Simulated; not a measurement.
Input file for the program:

Input:
```yaml
crystal:
  lattice:
    - [0.0, 2.2197546713, 2.2197546713]
    - [2.2197546713, 0.0, 2.2197546713]
    - [2.2197546713, 2.2197546713, 0.0]
  atoms:
    - { symbol: Ta, position: [0.0, 0.0, 0.0] }
    - { symbol: C, position: [0.5, 0.5, 0.5] }
kpoints:
  mp_grid: { grid: [33, 33, 33] }
hamiltonian:
  xc: pbesol
  pseudopotentials: { paw: { folder: ./paw }, kind: paw }
scf:
  occupations: { method: fermi_dirac, width: 0.1 }
elastic: { mode: relaxed_ion, stencil: two_point, amplitude: 0.005, f_tol: 0.0005 }
```

Output (shortened):

```
Pseudopotential: Ta, paw, valence charge 13
Pseudopotential: C, paw, valence charge 4
Functional definition: PBEsol
Crystal: 2 atoms, lattice volume = 21.875 Å³
Basis set: ecut = 420 eV, 411 PW (Γ), exchange–correlation on 48×48×48 points (8 copies of the dense FFT grid, shifted against one another)
Bands: 13, of which v1, the nominal top of the filled ones, is band 9 counted from 1 (8 counted from 0)
Symmetry: 48 space group operations
Space group: Fm-3m (ITA 225), of the structure as read, at distance tolerance 2.8e-5 Å
k-points: 969 of 35937
SCF iter   1: F=—  HF=-10056.315467 eV  |F-HF|=—  |Δ(HF+E_count)|=         —  Δρ=1.03e-1  dr2=3.29e0  ethr=3.10e-3  ⟨swp⟩=5.0  Hψ=60063  notcnv=0
preconditioner: auto → none
SCF iter   2: F=—  HF=-10055.889197 eV  |F-HF|=—  |Δ(HF+E_count)|=   4.26e-1  Δρ=7.20e-2  dr2=1.61e0  ethr=3.10e-3  ⟨swp⟩=2.0  Hψ=22830  notcnv=0  defer=10
SCF iter   3: F=—  HF=-10055.471086 eV  |F-HF|=—  |Δ(HF+E_count)|=   4.18e-1  Δρ=6.13e-3  dr2=8.16e-3  ethr=3.10e-3  ⟨swp⟩=5.1  Hψ=93239  notcnv=0  defer=64
automatic band count: the SCF goes on with 17 bands, as 13 were too few: the levels above may hold too much charge
SCF iter   4: F=—  HF=-10055.469034 eV  |F-HF|=—  |Δ(HF+E_count)|=   2.05e-3  Δρ=7.49e-4  dr2=6.93e-5  ethr=4.80e-5  ⟨swp⟩=1.0  Hψ=24231  notcnv=0  defer=504
SCF iter   5: F=—  HF=-10055.469088 eV  |F-HF|=—  |Δ(HF+E_count)|=   5.37e-5  Δρ=8.50e-5  dr2=7.48e-7  ethr=4.08e-7  ⟨swp⟩=2.6  Hψ=22284  notcnv=0  defer=504
SCF iter   6: F=—  HF=-10055.469088 eV  |F-HF|=—  |Δ(HF+E_count)|=   5.35e-7  Δρ=5.82e-6  dr2=3.17e-9  ethr=4.40e-9  ⟨swp⟩=2.6  Hψ=22951  notcnv=0  defer=504
SCF iter   7: F=—  HF=-10055.469088 eV  |F-HF|=—  |Δ(HF+E_count)|=  4.64e-10  Δρ=4.10e-7  dr2=1.06e-11  ethr=1.87e-11  ⟨swp⟩=2.4  Hψ=19207  notcnv=0  defer=504
SCF iter   8: F=-10055.469088 eV  HF=-10055.469088 eV  |F-HF|=0.00e0  |Δ(HF+E_count)|=  1.27e-11  Δρ=3.23e-8  dr2=6.01e-14  ethr=1.00e-12  ⟨swp⟩=6.9  Hψ=74873  notcnv=0
SCF 1 converged in 8 iterations: F = -10055.469088 eV  dr2 = 6.01e-14
Crystal: 2 atoms, lattice volume = 21.765 Å³
Bands: 17, of which v1, the nominal top of the filled ones, is band 9 counted from 1 (8 counted from 0)
Symmetry: 16 space group operations
k-points: 2601 of 35937
iter 1 solved again at ethr=2.50e-6 eV; its pass at ethr=3.10e-3 eV (dr2=4.25e-4 eV) is discarded
SCF iter   1: F=—  HF=-10055.467813 eV  |F-HF|=—  |Δ(HF+E_count)|=         —  Δρ=1.47e-3  dr2=4.62e-4  ethr=2.50e-6  ⟨swp⟩=2.5  Hψ=235364  notcnv=0  defer=3961
preconditioner: auto → none
SCF iter   2: F=—  HF=-10055.467674 eV  |F-HF|=—  |Δ(HF+E_count)|=   1.39e-4  Δρ=5.65e-4  dr2=7.28e-5  ethr=2.50e-6  ⟨swp⟩=1.3  Hψ=41866  notcnv=0  defer=3961
SCF iter   3: F=—  HF=-10055.467650 eV  |F-HF|=—  |Δ(HF+E_count)|=   2.35e-5  Δρ=7.89e-5  dr2=1.48e-6  ethr=4.28e-7  ⟨swp⟩=1.5  Hψ=42008  notcnv=0  defer=3961
SCF iter   4: F=—  HF=-10055.467649 eV  |F-HF|=—  |Δ(HF+E_count)|=   7.65e-7  Δρ=9.21e-6  dr2=1.73e-8  ethr=8.74e-9  ⟨swp⟩=1.4  Hψ=41463  notcnv=0  defer=3961
SCF iter   5: F=—  HF=-10055.467649 eV  |F-HF|=—  |Δ(HF+E_count)|=   4.50e-9  Δρ=1.46e-6  dr2=2.15e-10  ethr=1.02e-10  ⟨swp⟩=2.6  Hψ=57412  notcnv=0  defer=3961
SCF iter   6: F=—  HF=-10055.467649 eV  |F-HF|=—  |Δ(HF+E_count)|=  3.09e-11  Δρ=1.59e-7  dr2=2.79e-12  ethr=1.27e-12  ⟨swp⟩=2.4  Hψ=57940  notcnv=0  defer=3961
SCF iter   7: F=-10055.467649 eV  HF=-10055.467649 eV  |F-HF|=0.00e0  |Δ(HF+E_count)|=  3.64e-12  Δρ=1.37e-8  dr2=3.36e-14  ethr=1.00e-12  ⟨swp⟩=4.2  Hψ=123066  notcnv=0
SCF 2 converged in 7 iterations: F = -10055.467649 eV  dr2 = 3.36e-14
Crystal: 2 atoms, lattice volume = 21.984 Å³
iter 1 solved again at ethr=8.67e-10 eV; its pass at ethr=3.10e-3 eV (dr2=1.47e-7 eV) is discarded
SCF iter   1: F=—  HF=-10055.467869 eV  |F-HF|=—  |Δ(HF+E_count)|=         —  Δρ=6.02e-5  dr2=1.71e-7  ethr=8.67e-10  ⟨swp⟩=2.4  Hψ=227356  notcnv=0  defer=3069
preconditioner: auto → none
SCF iter   2: F=—  HF=-10055.467869 eV  |F-HF|=—  |Δ(HF+E_count)|=   7.22e-9  Δρ=2.92e-5  dr2=3.15e-8  ethr=8.67e-10  ⟨swp⟩=1.2  Hψ=41113  notcnv=0  defer=3069
SCF iter   3: F=—  HF=-10055.467869 eV  |F-HF|=—  |Δ(HF+E_count)|=   7.03e-8  Δρ=3.63e-6  dr2=4.32e-10  ethr=1.86e-10  ⟨swp⟩=1.2  Hψ=40231  notcnv=0  defer=3069
SCF iter   4: F=—  HF=-10055.467869 eV  |F-HF|=—  |Δ(HF+E_count)|=   1.11e-9  Δρ=2.25e-7  dr2=1.13e-11  ethr=2.54e-12  ⟨swp⟩=1.2  Hψ=40331  notcnv=0  defer=3069
SCF iter   5: F=—  HF=-10055.467869 eV  |F-HF|=—  |Δ(HF+E_count)|=    0.00e0  Δρ=1.15e-7  dr2=2.21e-13  ethr=6.62e-14 (applied; sched 1.00e-12)  ⟨swp⟩=2.1  Hψ=49133  notcnv=0  defer=5480
SCF iter   6: F=-10055.467869 eV  HF=-10055.467869 eV  |F-HF|=0.00e0  |Δ(HF+E_count)|=  3.64e-12  Δρ=6.25e-9  dr2=1.37e-15  ethr=1.00e-12  ⟨swp⟩=3.9  Hψ=106640  notcnv=0
SCF 3 converged in 6 iterations: F = -10055.467869 eV  dr2 = 1.37e-15
Crystal: 2 atoms, lattice volume = 21.875 Å³
Symmetry: 8 space group operations
k-points: 4913 of 35937
iter 1 solved again at ethr=3.37e-8 eV; its pass at ethr=3.10e-3 eV (dr2=5.73e-6 eV) is discarded
SCF iter   1: F=—  HF=-10055.468780 eV  |F-HF|=—  |Δ(HF+E_count)|=         —  Δρ=2.36e-4  dr2=8.38e-6  ethr=3.37e-8  ⟨swp⟩=2.8  Hψ=457366  notcnv=0  defer=7397
preconditioner: auto → none
SCF iter   2: F=—  HF=-10055.468777 eV  |F-HF|=—  |Δ(HF+E_count)|=   3.05e-6  Δρ=9.08e-5  dr2=7.62e-7  ethr=3.37e-8  ⟨swp⟩=2.5  Hψ=107739  notcnv=0  defer=7397
SCF iter   3: F=—  HF=-10055.468776 eV  |F-HF|=—  |Δ(HF+E_count)|=   6.44e-7  Δρ=1.91e-5  dr2=2.06e-8  ethr=4.48e-9  ⟨swp⟩=2.4  Hψ=94819  notcnv=0  defer=7397
SCF iter   4: F=—  HF=-10055.468776 eV  |F-HF|=—  |Δ(HF+E_count)|=   7.47e-9  Δρ=3.30e-7  dr2=7.90e-12  ethr=1.21e-10  ⟨swp⟩=1.0  Hψ=72895  notcnv=0  defer=7397
SCF iter   5: F=—  HF=-10055.468776 eV  |F-HF|=—  |Δ(HF+E_count)|=    0.00e0  Δρ=5.80e-8  dr2=1.25e-13  ethr=1.00e-12  ⟨swp⟩=5.1  Hψ=256834  notcnv=0
SCF iter   6: F=-10055.468776 eV  HF=-10055.468776 eV  |F-HF|=5.46e-12  |Δ(HF+E_count)|=  3.64e-12  Δρ=3.49e-9  dr2=1.48e-15  ethr=1.00e-12  ⟨swp⟩=3.0  Hψ=187609  notcnv=0
SCF 4 converged in 6 iterations: F = -10055.468776 eV  dr2 = 1.48e-15
Crystal: 2 atoms, lattice volume = 21.875 Å³
iter 1 solved again at ethr=4.24e-11 eV; its pass at ethr=3.10e-3 eV (dr2=7.21e-9 eV) is discarded
SCF iter   1: F=—  HF=-10055.468776 eV  |F-HF|=—  |Δ(HF+E_count)|=         —  Δρ=6.93e-6  dr2=6.33e-9  ethr=4.24e-11  ⟨swp⟩=2.8  Hψ=438877  notcnv=0  defer=6563
preconditioner: auto → none
SCF iter   2: F=—  HF=-10055.468776 eV  |F-HF|=—  |Δ(HF+E_count)|=   2.20e-7  Δρ=3.19e-6  dr2=1.19e-9  ethr=3.73e-11  ⟨swp⟩=1.0  Hψ=72794  notcnv=0  defer=6563
SCF iter   3: F=—  HF=-10055.468776 eV  |F-HF|=—  |Δ(HF+E_count)|=  1.82e-10  Δρ=3.40e-7  dr2=1.70e-11  ethr=6.99e-12  ⟨swp⟩=1.0  Hψ=72794  notcnv=0  defer=6563
SCF iter   4: F=—  HF=-10055.468776 eV  |F-HF|=—  |Δ(HF+E_count)|=  1.82e-12  Δρ=4.38e-8  dr2=4.05e-13  ethr=9.98e-14 (applied; sched 1.00e-12)  ⟨swp⟩=1.0  Hψ=72798  notcnv=0  defer=10620
SCF iter   5: F=-10055.468776 eV  HF=-10055.468776 eV  |F-HF|=1.46e-11  |Δ(HF+E_count)|=  5.46e-12  Δρ=9.86e-9  dr2=2.23e-14  ethr=1.00e-12  ⟨swp⟩=4.0  Hψ=208865  notcnv=0
SCF 5 converged in 5 iterations: F = -10055.468776 eV  dr2 = 2.23e-14
SCF converged after 8 iterations
Free energy (F): -10055.469088 eV
Harris-Foulkes:  -10055.469088 eV  (|F-HF|=0.00e0)
Internal energy: -10055.448816 eV  (E = F + TS)
E sigma→0 (E₀):  -10055.458952 eV
Entropy (-TS):   -0.020272 eV (-10.136 meV/atom)
Fermi energy:    19.983307 eV
--- Per-component energies (eV) ---
  E_band       = -64.198461
  E_kinetic    = 480.782786
  E_local      = -541.329581  (includes V_loc(G=0)·N_el)
  E_nonlocal   = 15.021353
  E_hartree    = 193.720076
  E_xc         = -367.068206
  E_vxc        = -293.314250  (∫ρ·V_xc dr)
  E_paw        = -8277.435639  (= ΣΔE_a)
  E_vpaw       = -112.799039  (= ΣTr[D̂ρ^β])
  E_aug_tail   = 0.000120  (compensation charges beyond the density's cutoff)
  E_ewald      = -1559.374537
  E_core_change = 0.234813  (= ΣΔE_core)
  E_smearing   = -0.020272  (= −TS)
  E_closure    = 0.000000  (closes the sum)
  Σ components = -10055.469088   (vs F -10055.469088, Δ=0.00e0)
  [band-id]    e_kinetic+e_local+e_nonlocal+2·e_hartree+e_vxc+e_vpaw+e_augmentation_tail = -64.198460   (vs E_band -64.198461, Δ=7.54e-7)
--- Forces (eV/Å), atoms counted from 1 ---
  atom   1  Ta     0.00000000     0.00000000     0.00000000
  atom   2  C      0.00000000     0.00000000     0.00000000
  max |Σ_I F_I| component: 0.0 eV/Å
--- Stress (GPa, compression-positive) ---
        0.124090       0.000000       0.000000
        0.000000       0.124090       0.000000
        0.000000       0.000000       0.124090
  P = ⅓ Tr σ = 0.1241 GPa (1.241 kbar)
--- Band table (eV; the first three rows and the last of 969) ---
  k-point 0: bands = ["-48.6601", "-14.9136", "-14.9136", "-14.9136", "5.1404", "18.6194", "18.6194", "18.6194", "19.5105", "19.5105", "19.5105", "20.6551", "20.6551", "26.6786", "29.7559", "44.1350", "44.1350"]
  k-point 1: bands = ["-48.6597", "-14.9209", "-14.9143", "-14.9143", "5.1670", "18.4404", "18.5837", "18.5837", "19.3323", "19.3323", "19.6324", "20.9216", "20.9216", "26.7308", "29.8238", "43.6604", "43.9481"]
  k-point 2: bands = ["-48.6584", "-14.9424", "-14.9164", "-14.9164", "5.2464", "18.0493", "18.3914", "18.3914", "19.1371", "19.1371", "19.8575", "21.4659", "21.4659", "26.8822", "30.0243", "42.7122", "43.4512"]
  k-point 968: bands = ["-48.5942", "-15.3948", "-15.3731", "-15.1856", "8.1899", "14.5827", "14.9615", "15.0289", "21.4769", "21.7535", "24.1858", "25.0598", "26.5507", "32.6477", "33.3105", "33.5882", "36.4067"]
--- Elastic constants: 2 strain directions × 2 members + reference (group order 48) ---
  dense FFT box of the reference and of every strained cell: 24×24×24
  strains applied: 11, 23; error gains: componentwise 1.00 (the most a stress slope's error grows in a printed constant), spectral 1.73 (1 for all six strains …
  C = ∂σ_k/∂η_j (tension-positive GPa; Voigt order 11 22 33 23 13 12):
       780.397    127.058    127.058      0.000      0.000      0.000
       127.058    780.397    127.058      0.000      0.000      0.000
       127.058    127.058    780.397      0.000      0.000      0.000
         0.000      0.000      0.000    184.558      0.000      0.000
         0.000      0.000      0.000      0.000    184.558      0.000
         0.000      0.000      0.000      0.000      0.000    184.558
  reference stress σ⁰ (GPa):     -0.124     -0.124     -0.124      0.000      0.000      0.000
  C* (energy form; C + prestress term) asymmetry max|C*_kj − C*_jk| = 7.105e-14 GPa — a small one proves nothing (zero by symmetry where the batch's group is …
  moduli (Voigt/Reuss/Hill, GPa): K = 344.84/344.84/344.84   G = 241.40/223.44/232.42   E = 569.35   ν = 0.225
  mechanically stable: yes (min eigenvalue of sym C = 184.56 GPa)
  where every solve meets its electron count the energy-path curvature estimates C_jj along a normal strain and C_jj − ¼(σ⁰_aa + σ⁰_bb) along a shear (ab), of …
  strain η (Voigt 11):  stress-route row diagonal C_11 = 780.40 GPa, energy-path curvature d²(F+E_count+ΔE)/dδ²/Ω₀ = 780.27 GPa
         δ    σ_11 (GPa)             F (eV)   n_scf  n_hpsi   n_pw
    -5.000e-3      -4.1336      -10055.4676495       7  630331    444   relax 0 steps, max|allowed force component| 0.0 eV/Å
     5.000e-3       3.6704      -10055.4678692       6  536016    444   relax 0 steps, max|allowed force component| 0.0 eV/Å
  strain η (Voigt 23):  stress-route row diagonal C_44 = 184.56 GPa, energy-path curvature d²(F+E_count+ΔE)/dδ²/Ω₀ = 184.63 GPa
         δ    σ_23 (GPa)             F (eV)   n_scf  n_hpsi   n_pw
    -5.000e-3      -0.9228      -10055.4687759       6  1236220    444   relax 0 steps, max|allowed force component| 0.0 eV/Å
     5.000e-3       0.9228      -10055.4687759       5  925084    444   relax 0 steps, max|allowed force component| 0.0 eV/Å
```

Cost: roughly 6 core-minutes on shared cores.

The PBEsol relaxation kept the symmetry of its start. No spin polarisation was allowed. As this level gives no gap, shear constants depend on the k-mesh and smearing (Fermi–Dirac, 0.1 eV here). Scalar-relativistic: spin–orbit coupling is off unless named, which matters more the heavier the elements.

Potentials: the earlier of the program's two PAW sets. The files were generated under PBE; for other functionals the program regenerates the frozen cores, and for LDA and PBEsol the local potential too.

The program is a plane-wave DFT code.
